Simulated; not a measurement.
## AcSe in the rocksalt structure

The computed numbers are results of PBE, scalar-relativistic (no spin polarisation) in a plane-wave PAW code at 600 eV, 10×10×10 k-mesh, Gaussian smearing of 0.05 eV. The datasets are the program's generated set soft_2.

```xyz
2
Lattice="0.0000 3.1576 3.1576 3.1576 0.0000 3.1576 3.1576 3.1576 0.0000" Properties=species:S:1:pos:R:3 pbc="T T T"
Ac    3.1576    3.1576    3.1576
Se    0.0000    0.0000    0.0000
```

The structure was built from a prototype; whether the compound forms in it isn't claimed.

The cell is relaxed to zero pressure at this level.

The cell has space group Fm-3m (read at 0.01 Å). In it the stress is 0.00, 0.00, 0.00, 0.00, 0.00, 0.00 GPa and the largest force component 0.000 eV/Å. Each change below starts from this cell, without further relaxation. Stress is in GPa, positive in compression, in the order xx, yy, zz, yz, xz, xy; energies are counted from the cell above and are free energies with the smearing's entropy, which match forces and stress in a metal.

**Question.** What happens when atom 2 (Se) is moved by 0.05 Å along z?

**Answer.** The energy changes by 6.8 meV per cell, and the force on it along the shift is -0.273 eV/Å (−F/u = 5.46 eV/Å²). Stress: 0.00, 0.00, 0.17, 0.00, 0.00, 0.00.
```tsv
atom	Fx (eV/Å)	Fy	Fz
Ac1	0.000	0.000	0.273
Se2	0.000	0.000	-0.273
```
In a harmonic crystal the energy would rise by −½F·u = ½ × 5.46 × 0.05² eV = 6.8 meV, which matches.

**Question.** What happens when atom 2 (Se) is moved by 0.12 Å along x?

**Answer.** The energy changes by 39.6 meV per cell, and the force on it along the shift is -0.668 eV/Å (−F/u = 5.57 eV/Å²). Stress: 0.95, 0.01, 0.01, 0.00, 0.00, 0.00.
```tsv
atom	Fx (eV/Å)	Fy	Fz
Ac1	0.668	0.000	0.000
Se2	-0.668	0.000	0.000
```
In a harmonic crystal the energy would rise by −½F·u = ½ × 5.57 × 0.12² eV = 40.1 meV, which matches.

**Question.** A single strain component, atoms carried along, gave the stress 0.14, 1.76, 0.14, 0.00, 0.00, 0.00. Which component, and about how large?

**Answer.** An engineering strain of -1 % in yy; the energy changes by 3.4 meV per cell.

**Question.** What stress follows from an engineering strain of -2 % in zz, atoms carried along?

**Answer.** 0.30, 0.30, 3.74, 0.00, 0.00, 0.00 GPa; the energy changes by 14.1 meV per cell.
The change of the stress over the strain gives a clamped-atom stiffness of about 187 GPa for this component, a secant value that lies under the elastic constant in tension and over it in compression, by several per cent for each per cent of strain.
In a harmonic crystal the energy would rise by V(½Cε² − σ₀ε), with σ₀ the stress of the unstrained cell, = 14.7 meV, close to the run's value; the rest has the sign of the anharmonic part, which a secant stiffness overstates.

**Question.** All atoms and the cell are disturbed at random:
```xyz
2
Lattice="0.0299 3.2240 3.1139 3.1739 0.0163 3.1275 3.1610 3.2247 0.0292" Properties=species:S:1:pos:R:3 pbc="T T T"
Ac    3.1988    3.2526    3.0557
Se   -0.0164   -0.0201    0.0796
```
Give the energy change, the stress and the forces.

**Answer.** 107.0 meV per cell; stress 0.48, -2.12, 4.39, 0.13, 0.01, -0.04 GPa.
```tsv
atom	Fx (eV/Å)	Fy	Fz
Ac1	-0.170	-0.166	1.051
Se2	0.170	0.166	-1.051
```

**Question.** All atoms and the cell are disturbed at random:
```xyz
2
Lattice="-0.0056 3.1399 3.2143 3.2147 -0.0326 3.2412 3.1618 3.1141 0.0202" Properties=species:S:1:pos:R:3 pbc="T T T"
Ac    3.3250    3.1476    3.2365
Se   -0.1396   -0.0369    0.0014
```
Give the energy change, the stress and the forces.

**Answer.** 224.6 meV per cell; stress 2.82, 0.81, -2.33, -0.05, -0.04, -0.28 GPa.
| atom | Fx (eV/Å) | Fy | Fz |
| --- | --- | --- | --- |
| Ac1 | -1.448 | -0.376 | -0.003 |
| Se2 | 1.448 | 0.376 | 0.003 |

These numbers lack spin–orbit coupling. The cell is a metal with an odd number of electrons, and spin polarisation wasn't tried.

Cost: 7 timed runs behind this (PBE single point; inputs of 2 atoms) took 4.2 to 36 s of wall time each (median 9 s), on 2 threads of Intel Xeon 6975P-C (Granite Rapids). Launch command: `dft run input.yaml --threads 2 --pin off --max-ram 3072MiB --backend cpu --events-out ev --progress --plain --runs-dir out`. The hosts were shared with other jobs. The program was a development build.
